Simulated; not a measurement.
CaCd2As2, first-principles data

CaCd₂As₂:
```
CELL_PARAMETERS angstrom
      4.44761     0.00000     0.00000
     -2.22380     3.85174     0.00000
      0.00000     0.00000     7.22387
ATOMIC_POSITIONS crystal
  As 0.33333 0.66667 0.23545
  As 0.66667 0.33333 0.76455
  Cd 0.33333 0.66667 0.63413
  Cd 0.66667 0.33333 0.36587
  Ca 0.00000 0.00000 0.00000
```

Space group P-3m1 (No. 164); conventional cell a = b = 4.448 Å, c = 7.224 Å, α = β = 90.00°, γ = 120.00°.

Method: DFT-PBE with PAW potentials. Structure relaxed to zero pressure with the same functional. Other levels are named where they apply.

**Cell and energy**

```json
{
 "volume_per_atom": "24.75 Å³",
 "density": "5.57 g/cm³",
 "Formation energy from the elements (no fitted shifts)": "-0.60 eV/atom"
}
```

**Electronic structure**

```json
{
  "band_gap": "0.21 eV (direct)",
  "valence_band_maximum": "at Γ",
  "conduction_band_minimum": "at Γ",
  "electron_effective_mass": "0.020, 0.020, 0.095 mₑ (principal values)",
  "Hole effective mass, band 1 of 2 at the edge": "0.48 along x, 0.67 along z (mₑ)",
  "Hole effective mass, band 2 of 2 at the edge": "0.019 along x, 0.67 along z (mₑ)"
}
```

**Mechanics**

```json
{
  "Bulk modulus (Birch–Murnaghan fit)": "48.9 GPa",
  "Pressure derivative B′": "4.5"
}
```

The workflow started from an entry of the Crystallography Open Database (COD). Whether it is the stable phase at ambient conditions was not checked. The cell was relaxed with PBE under the symmetry of its start; whether a distortion lowers the energy is not shown. The references are the lowest solids computed at this level, not always the standard phases. Spin–orbit coupling is left out wherever it is not named.

Potentials: the later of the program's two PAW sets.
